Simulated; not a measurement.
CdPd: stationary points along a deformation path

Method: DFT PBEsol, scalar-relativistic, plane waves, PAW. The runs took a 420 eV cutoff, a Γ-centred 18×18×14 mesh and Gaussian smearing (0.15 eV). No spin polarisation. Energies are free energies at this smearing, counted from the undisturbed cell; pressure is positive in compression.

Zero of the scan (as given, not relaxed at this level; it stands at -1.3 GPa, and it needn't be the usual structure):

```
Cd Pd
1.0
     3.02760    0.00000    0.00000
     0.00000    3.02760    0.00000
     0.00000    0.00000    3.63100
Cd Pd
1 1
Direct
  0.00000 0.00000 0.00000
  0.50000 0.50000 0.50000
```

At fixed volume and fractional coordinates, lengths along (0.000, 0.000, 1.000) are scaled against those across it; ρ is that ratio over its starting value. V = 16.642 Å³/atom. Δσ is the stress along the axis less the mean stress across it (compression positive).

```
    ρ  ΔE (meV/atom)  Δσ (GPa) space group
0.800           11.3     -0.67       P4/mmm
0.850           12.2      0.23       P4/mmm
0.920            7.8      1.47       P4/mmm
0.960            3.3      1.41       P4/mmm
1.000            0.0      0.72       P4/mmm
1.050            1.0     -1.51       P4/mmm
1.100            9.9     -4.10       P4/mmm
1.200           54.2    -10.67       P4/mmm
```

**Question.** How does the stress give the slope of the energy, and where is the energy stationary?

**Answer.** Along the path d ln(length) is 2/3 d ln ρ on the axis and −1/3 d ln ρ across it, so dE/d ln ρ = −(2/3) V Δσ: the energy falls with ρ where Δσ is positive. Δσ vanishes or changes sign between ρ = 0.800 and 0.850, a maximum (near 0.84 by linear interpolation); between ρ = 1.000 and 1.050, a minimum (near 1.02 by linear interpolation). Pairs of stationary points between two samples would go unseen, and could change a minimum read from distant neighbours into a maximum.

**Question.** Integrate that slope from ρ = 1 to 1.200 by the trapezoid rule.

**Answer.** With V/N in Å³ and 1 eV/Å³ = 160.2 GPa the slopes at ρ = 1.000, 1.050, 1.100, 1.200 are -50, 104, 284, 739 meV/atom per unit of ln ρ. The steps add 1.3 + 9.0 + 44.5 = 54.9 meV/atom, against 54.2 from the energies; the trapezoid rule misses the curvature of the slope within each step.

In a metal these slopes depend on the k mesh and the smearing.

Time and hardware: 8 of the runs behind this (PBEsol single point; inputs of 2 atoms) took 14 to 17 s of wall time each (median 15 s), on one thread (processor not recorded). The program was a development build.
